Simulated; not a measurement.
Li3V3Sb2, settings compared

Input:

```yaml
crystal:
  lattice:
    - [5.252401, 0.0, 0.0]
    - [-2.6262, 4.548716, 0.0]
    - [-2.6262, 1.516239, 6.078929]
  atoms:
    - { symbol: V, position: [0.5, 0.5, 0.5] }
    - { symbol: Li, position: [0.5, 0.0, 0.0] }
    - { symbol: Li, position: [0.0, 0.5, 0.0] }
    - { symbol: Li, position: [0.5, 0.5, 0.0] }
    - { symbol: Sb, position: [0.2423, 0.7577, 0.7269] }
    - { symbol: Sb, position: [0.7577, 0.2423, 0.2731] }
    - { symbol: V, position: [0.0807, 0.9193, 0.2421] }
    - { symbol: V, position: [0.9193, 0.0807, 0.7579] }
  symmetry: { tolerance: 0.0003 }
kpoints:
  mp_grid: { grid: [4, 4, 4], shift: [0, 0, 0] }
magnetization:
  spin_polarized: false
scf:
  occupations: { method: fermi_dirac }
hamiltonian:
  pseudopotentials: { kind: paw }
  xc: pbe
basis:
  ecutwfc: 420
output:
  forces: true
  stress: true
  eigenvalues: true
  write_density: true
  write_potential: true
  elf: true
  volumetric_format: npy
```

Run with:

```bash
dft run input.yaml --threads 1 --pin off --max-ram 2560MiB --backend cpu --events-out ev --progress --plain --runs-dir out
```

Origin of the cell: a known structure type with other elements, at an estimated volume, so it need not be a known compound.

The smearing width isn't typed, so it takes its default of 0.1 eV.

Output of this run (shortened):

```
SCF iter   1: F=—  HF=-22315.112278 eV  Δρ=9.46e-3  dr2=2.07e-1
SCF iter   2: F=—  HF=-22315.107904 eV  Δρ=4.73e-3  dr2=5.18e-2
SCF iter   3: F=—  HF=-22315.106173 eV  Δρ=9.74e-4  dr2=9.51e-4
SCF iter   4: F=—  HF=-22315.106049 eV  Δρ=4.01e-4  dr2=2.90e-4
SCF iter   5: F=—  HF=-22315.106024 eV  Δρ=1.43e-4  dr2=3.56e-5
SCF iter   6: F=—  HF=-22315.106026 eV  Δρ=4.65e-5  dr2=6.88e-6
SCF iter   7: F=—  HF=-22315.106026 eV  Δρ=2.48e-5  dr2=9.04e-7
SCF iter   8: F=-22315.106025 eV  HF=-22315.106025 eV  Δρ=7.00e-6  dr2=8.27e-8
SCF 1 converged in 8 iterations: F = -22315.106025 eV  dr2 = 8.27e-8
SCF converged after 8 iterations
Free energy (F): -22315.106025 eV
Harris-Foulkes:  -22315.106025 eV  (|F-HF|=5.92e-8)
Internal energy: -22314.786128 eV  (E = F + TS)
E sigma→0 (E₀):  -22314.946077 eV
Entropy (-TS):   -0.319897 eV (-39.987 meV/atom)
Fermi energy:    9.428938 eV
--- Per-component energies (eV) ---
  E_band       = -1276.148838
  E_kinetic    = 1477.176064
  E_local      = -7311.555933  (includes V_loc(G=0)·N_el)
  E_nonlocal   = 500.481033
  E_hartree    = 3203.598141
  E_xc         = -692.705692
  E_vxc        = -719.817492  (∫ρ·V_xc dr)
  E_paw        = -12558.032989  (= ΣΔE_a)
  E_vpaw       = -1629.621674  (= ΣTr[D̂ρ^β])
  E_aug_tail   = 0.000827  (compensation charges beyond the density's cutoff)
  E_ewald      = -6933.747579
  E_smearing   = -0.319897  (= −TS)
  Σ components = -22315.106025   (vs F -22315.106025, Δ=0.00e0)
--- Forces (eV/Å), atoms counted from 1 ---
  atom   1  V      0.000000    -0.000000     0.000000
  atom   2  Li     0.000000     0.000000     0.000000
  atom   3  Li     0.000000     0.000000     0.000000
  atom   4  Li     0.000000    -0.000000    -0.000000
  atom   5  Sb    -0.000000    -0.000000    -5.314228
  atom   6  Sb     0.000000     0.000000     5.314228
  atom   7  V      0.000000     0.000000     0.248460
  atom   8  V     -0.000000    -0.000000    -0.248460
  max |Σ_I F_I| component: 1.78e-15 eV/Å
--- Stress (GPa, compression-positive) ---
       -8.504058       0.000000       0.000000
        0.000000      -8.504058       0.000000
        0.000000       0.000000       2.666583
  P = ⅓ Tr σ = -4.7805 GPa (-47.805 kbar)
```

The same input was run again with these changes:

1. `scf.convergence.dr2_threshold` default → 1.0e-06
2. `scf.algorithm` default → direct_min; `hamiltonian.hubbard` default → { sites: [{ species: V, l: d, u_eff: 1.0 }], double_counting: fll }; `scf.occupations.method` fermi_dirac → tetrahedron
3. `magnetization.spin_polarized` misspelt as spin_polarize; `scf.max_iter` default → 100; typed moments: none

| run | end | SCF iterations | P (GPa) | max force component (eV/Å) | moment (μB) | ΔE(σ→0) (meV/atom) |
| --- | --- | --- | --- | --- | --- | --- |
| base | converged | 8 | -4.78 | 5.314 | – | 0 |
| 1 | converged | 7 | -4.78 | 5.314 | – | 0.00 |
| 2 | input refused | 0 | – | – | – | – |
| 3 | input refused | 0 | – | – | – | – |

Energies are compared only where functional, datasets, charge and starting cell are the same.

Caveats of the base run: no spin polarisation, so a magnetic state may lie lower; no spin-orbit coupling, though heavy elements are present; the given cell is far from equilibrium, with atoms too close or a volume far off; the k mesh is coarse if the cell is a metal.

Run 1: the SCF threshold is loose for forces.

The base run took 5 s on 1 thread of Intel(R) Xeon(R) Platinum 8488C (Sapphire Rapids) (shared host), peak memory 0.56 GiB, from the program's own first density.
